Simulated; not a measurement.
ZnSnN2:
Space group R-3m, hexagonal axes (No. 166); a = b = 3.1675 Å, c = 15.4505 Å, α = β = 90.00°, γ = 120.00°

| atom | site | symmetry | x | y | z |
|---|---|---|---|---|---|
| Zn | 3a | -3m | 0.0000 | 0.0000 | 0.0000 |
| Sn | 3b | -3m | 0.0000 | 0.0000 | 0.5000 |
| N | 6c | 3m | 0.0000 | 0.0000 | 0.2464 |
(The calculation used a cell of 4 atoms; values per cell refer to that cell.)

Relaxed at zero pressure with r²SCAN in a plane-wave PAW code.

**Question.** The volume is raised by 9 % and shape and atoms relax at that volume. What pressure results, and how do the axes share the change?

**Answer.** -13.3 GPa; a 2.6 %, b 2.6 %, c 3.4 %; the energy rises by 45 meV/atom.

**Question.** The gap sampled on the k-mesh is 1.19 eV before. And after?

**Answer.** 0.52 eV.

**Question.** Give the new structure.

**Answer.** 
Space group R-3m, hexagonal axes (No. 166); a = b = 3.2514 Å, c = 15.9834 Å, α = β = 90.00°, γ = 120.00°

| atom | site | symmetry | x | y | z |
|---|---|---|---|---|---|
| Zn | 3a | -3m | 0.0000 | 0.0000 | 0.0000 |
| Sn | 3b | -3m | 0.0000 | 0.0000 | 0.5000 |
| N | 6c | 3m | 0.0000 | 0.0000 | 0.2446 |

The phase is kept; no other phase was compared at this pressure.

The start of the workflow was typed in or built on a structure type; neither database checked (COD, Materials Project) lists it. Whether it is the stable phase at ambient conditions was not checked. The r²SCAN relaxation kept the symmetry of its start; its stability against distortions is not shown here. Its formation energy is positive at this level, so the cell may be metastable or incomplete. Scalar-relativistic: spin–orbit coupling is off unless named, which matters more the heavier the elements.

Potentials: the earlier of the program's two PAW sets. The files were generated under PBE; for other functionals the program regenerates the frozen cores, and for LDA and PBEsol the local potential too.
